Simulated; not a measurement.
Input:

Input:
```yaml
crystal:
  lattice:
    - [5.1965365185, 0.0, 0.0]
    - [0.0, 3.3393497524, 0.0]
    - [0.0, 0.0, 5.6357671473]
  atoms:
    - { symbol: Si, position: [0.8206094749, 0.75, 0.5820769533] }
    - { symbol: Si, position: [0.1793905251, 0.25, 0.4179230467] }
    - { symbol: Si, position: [0.6793905251, 0.25, 0.0820769533] }
    - { symbol: Si, position: [0.3206094749, 0.75, 0.9179230467] }
    - { symbol: Ni, position: [0.5077095474, 0.25, 0.6884049949] }
    - { symbol: Ni, position: [0.4922904526, 0.75, 0.3115950051] }
    - { symbol: Ni, position: [0.9922904526, 0.75, 0.1884049949] }
    - { symbol: Ni, position: [0.0077095474, 0.25, 0.8115950051] }
kpoints:
  mp_grid: { grid: [8, 12, 7] }
basis: { xc_grid: 2 }
hamiltonian:
  xc: pbe
  pseudopotentials: { paw: { folder: ./paw }, kind: paw }
scf:
  occupations: { method: gaussian, width: 0.05 }
relax:
  f_tol: 0.01
  max_steps: 60
  cell: { stress_tol: 0.015 }
output: { eigenvalues: true }
```

Output (shortened):

```
Pseudopotential: Si, paw, valence charge 4
Pseudopotential: Ni, paw, valence charge 18
Functional definition: PBE
Crystal: 8 atoms, lattice volume = 97.798 Å³
Basis set: ecut = 420 eV, 1913 PW (Γ), exchange–correlation on 72×48×80 points (8 copies of the dense FFT grid, shifted against one another)
Bands: 53, of which v1, the nominal top of the filled ones, is band 44 counted from 1 (43 counted from 0)
Symmetry: 8 space group operations
Space group: Pnma (ITA 62), of the structure as read, at distance tolerance 4.6e-5 Å
k-points: 140 of 672
SCF 1 converged in 9 iterations: F = -25906.164991 eV  dr2 = 1.68e-8
relax step   1: F+E_penalty+E_count = -25906.16499105 eV  Δ(F+E_penalty+E_count) = +0.000e0 eV  max|allowed force component| = 9.810e-3 eV/Å  Δτ_max = 0.0000 Å  P = -0.010 GPa  Ω = 97.798 Å³  (9 SCF iters, dr2 threshold 1.00e-7 eV, accepted)
Crystal: 8 atoms, lattice volume = 97.788 Å³
Basis set: ecut = 420 eV, 1905 PW (Γ), exchange–correlation on 72×48×80 points (8 copies of the dense FFT grid, shifted against one another)
SCF 2 converged in 6 iterations: F = -25906.168603 eV  dr2 = 8.56e-10
relax step   2: F+E_penalty+E_count = -25906.16860326 eV  Δ(F+E_penalty+E_count) = -3.612e-3 eV  max|allowed force component| = 1.559e-2 eV/Å  Δτ_max = 0.0046 Å  P = -0.041 GPa  Ω = 97.788 Å³  energy of the carried Pulay correction = +3.094e-6 eV  (6 SCF …
Crystal: 8 atoms, lattice volume = 97.509 Å³
SCF 3 converged in 6 iterations: F = -25906.104059 eV  dr2 = 2.82e-7
relax step   3: F+E_penalty+E_count = -25906.10405932 eV  Δ(F+E_penalty+E_count) = +6.454e-2 eV  max|allowed force component| = 9.717e-2 eV/Å  Δτ_max = 0.0574 Å  P = +0.287 GPa  Ω = 97.509 Å³  energy of the carried Pulay correction = +9.098e-5 eV  (6 SCF …
Crystal: 8 atoms, lattice volume = 97.741 Å³
Basis set: ecut = 420 eV, 1917 PW (Γ), exchange–correlation on 72×48×80 points (8 copies of the dense FFT grid, shifted against one another)
the search or the solves at the SCF's close seem to have found levels that the self-consistency loop had missed (the run counts 1) …
SCF 4 converged in 11 iterations: F = -25906.173882 eV  dr2 = 7.43e-13
relax step   4: F+E_penalty+E_count = -25906.17388207 eV  Δ(F+E_penalty+E_count) = -5.279e-3 eV  max|allowed force component| = 9.836e-3 eV/Å  Δτ_max = 0.0132 Å  P = -0.064 GPa  Ω = 97.741 Å³  energy of the carried Pulay correction = +1.972e-5 eV  (11 SCF iters, accepted)
Crystal: 8 atoms, lattice volume = 97.921 Å³
SCF 5 converged in 6 iterations: F = -25906.172815 eV  dr2 = 2.96e-8
relax step   5: F+E_penalty+E_count = -25906.17281455 eV  Δ(F+E_penalty+E_count) = +1.068e-3 eV  max|allowed force component| = 6.866e-2 eV/Å  Δτ_max = 0.0093 Å  P = -0.214 GPa  Ω = 97.921 Å³  energy of the carried Pulay correction = -3.474e-5 eV  (6 SCF …
Crystal: 8 atoms, lattice volume = 97.686 Å³
Basis set: ecut = 420 eV, 1909 PW (Γ), exchange–correlation on 72×48×80 points (8 copies of the dense FFT grid, shifted against one another)
SCF 6 converged in 9 iterations: F = -25906.174640 eV  dr2 = 5.19e-12
relax step   6: F+E_penalty+E_count = -25906.17463989 eV  Δ(F+E_penalty+E_count) = -7.578e-4 eV  max|allowed force component| = 6.666e-3 eV/Å  Δτ_max = 0.0020 Å  P = +0.046 GPa  Ω = 97.686 Å³  energy of the carried Pulay correction = +3.430e-5 eV  (9 SCF iters, accepted)
Crystal: 8 atoms, lattice volume = 97.717 Å³
SCF 7 converged in 6 iterations: F = -25906.174756 eV  dr2 = 3.33e-10
relax step   7: F+E_penalty+E_count = -25906.17475601 eV  Δ(F+E_penalty+E_count) = -1.161e-4 eV  max|allowed force component| = 2.324e-3 eV/Å  Δτ_max = 0.0022 Å  P = -0.004 GPa  Ω = 97.717 Å³  energy of the carried Pulay correction = +2.533e-5 eV  (6 SCF …
Crystal: 8 atoms, lattice volume = 97.715 Å³
SCF 8 converged in 6 iterations: F = -25906.174759 eV  dr2 = 7.51e-11
relax step   8: F+E_penalty+E_count = -25906.17475942 eV  Δ(F+E_penalty+E_count) = -3.412e-6 eV  max|allowed force component| = 4.063e-4 eV/Å  Δτ_max = 0.0004 Å  P = +0.004 GPa  Ω = 97.715 Å³  energy of the carried Pulay correction = +2.569e-5 eV  (6 SCF …
Crystal: 8 atoms, lattice volume = 97.715 Å³
SCF 9 converged in 7 iterations: F = -25906.174729 eV  dr2 = 1.29e-12
relax step   9: F+E_penalty+E_count = -25906.17472867 eV  Δ(F+E_penalty+E_count) = +3.075e-5 eV  max|allowed force component| = 4.262e-4 eV/Å  Δτ_max = 0.0000 Å  P = +0.007 GPa  Ω = 97.715 Å³  stress off target by 1.03e-2 GPa  SCF on the basis re-selected at …
SCF converged after 7 iterations
Free energy (F): -25906.174729 eV
Harris-Foulkes:  -25906.174729 eV  (|F-HF|=3.64e-12)
Internal energy: -25906.172342 eV  (E = F + TS)
E sigma→0 (E₀):  -25906.173535 eV
Entropy (-TS):   -0.002387 eV (-0.298 meV/atom)
Fermi energy:    14.491131 eV
--- Per-component energies (eV) ---
  E_band       = -1325.185882
  E_kinetic    = 1540.226424
  E_local      = -15092.145745  (includes V_loc(G=0)·N_el)
  E_nonlocal   = -392.453638
  E_hartree    = 7899.303486
  E_xc         = -686.222937
  E_vxc        = -785.731904  (∫ρ·V_xc dr)
  E_paw        = -8667.561986  (= ΣΔE_a)
  E_vpaw       = -2393.691701  (= ΣTr[D̂ρ^β])
  E_aug_tail   = 0.003819  (compensation charges beyond the density's cutoff)
  E_ewald      = -10507.321764
  E_smearing   = -0.002387  (= −TS)
  E_closure    = 0.000000  (closes the sum)
  Σ components = -25906.174729   (vs F -25906.174729, Δ=0.00e0)
--- Forces (eV/Å), atoms counted from 1 ---
  atom   1  Si     0.00024867     0.00000000    -0.00007190
  atom   2  Si    -0.00024867     0.00000000     0.00007190
  atom   3  Si    -0.00024867     0.00000000    -0.00007190
  atom   4  Si     0.00024867     0.00000000     0.00007190
  atom   5  Ni    -0.00012981     0.00000000    -0.00042623
  atom   6  Ni     0.00012981     0.00000000     0.00042623
  atom   7  Ni     0.00012981     0.00000000    -0.00042623
  atom   8  Ni    -0.00012981     0.00000000     0.00042623
  max |Σ_I F_I| component: 6.94e-18 eV/Å
--- Stress (GPa, compression-positive) ---
        0.003056       0.000000       0.000000
        0.000000       0.010301       0.000000
        0.000000       0.000000       0.006484
  P = ⅓ Tr σ = 0.0066 GPa (0.066 kbar)
--- Band table (eV; the first three rows and the last of 140) ---
  k-point 0: bands = ["-89.4525", "-89.4490", "-89.4478", "-89.4443", "-49.9161", "-49.9101", "-49.8965", "-49.8857", "-49.8555", "-49.8533", "-49.8380", "-49.8327", "-49.8226", "-49.8174", "-49.8099", "-49.8071", "1.4971", "4.8991", "6.0873", "6.7117", …
  k-point 1: bands = ["-89.4524", "-89.4495", "-89.4473", "-89.4444", "-49.9159", "-49.9105", "-49.8959", "-49.8862", "-49.8554", "-49.8534", "-49.8378", "-49.8330", "-49.8223", "-49.8176", "-49.8097", "-49.8073", "1.5904", "4.4427", "6.4078", "6.7549", …
  k-point 2: bands = ["-89.4521", "-89.4502", "-89.4465", "-89.4447", "-49.9152", "-49.9115", "-49.8942", "-49.8876", "-49.8551", "-49.8537", "-49.8372", "-49.8340", "-49.8214", "-49.8182", "-49.8093", "-49.8076", "1.8677", "3.6701", "6.8677", "6.8764", …
  k-point 139: bands = ["-89.4483", "-89.4483", "-89.4483", "-89.4483", "-49.9031", "-49.9031", "-49.9031", "-49.9031", "-49.8342", "-49.8342", "-49.8342", "-49.8342", "-49.8263", "-49.8263", "-49.8263", "-49.8263", "5.8238", "5.8238", "5.8238", "5.8238", …
--- Relaxed structure (8 steps of the walk, 6 accepted, 1 SCFs on fresh bases) ---
  F+E_penalty+E_count = -25906.17472867 eV   max|allowed force component| = 4.262e-4 eV/Å   (the final SCF, on the basis selected at the relaxed cell)
  cell:  # Å, volume = 97.7154 Å³
    - [5.139123210813054, 0.0, 0.0]
    - [0.0, 3.396806515492764, 0.0]
    - [0.0, 0.0, 5.597618566436484]
  atoms:
    - { symbol: Si, position: [0.8209148076505848, 0.75, 0.5858275297741263] }
    - { symbol: Si, position: [0.17908519234941533, 0.25000000000000006, 0.41417247022587383] }
    - { symbol: Si, position: [0.6790851923494152, 0.25000000000000006, 0.08582752977412626] }
    - { symbol: Si, position: [0.3209148076505846, 0.75, 0.9141724702258737] }
    - { symbol: Ni, position: [0.50843993877932, 0.25000000000000006, 0.6885505715744593] }
    - { symbol: Ni, position: [0.49156006122067986, 0.75, 0.3114494284255407] }
    - { symbol: Ni, position: [0.99156006122068, 0.75, 0.18855057157445934] }
    - { symbol: Ni, position: [0.008439938779320106, 0.25000000000000006, 0.8114494284255409] }
```

Cost: roughly 5 core-minutes on shared cores.

The cell was relaxed with PBE under the symmetry of its start. The run is not spin-polarised.

Potentials: the earlier of the program's two PAW sets.

The program is a plane-wave DFT code.
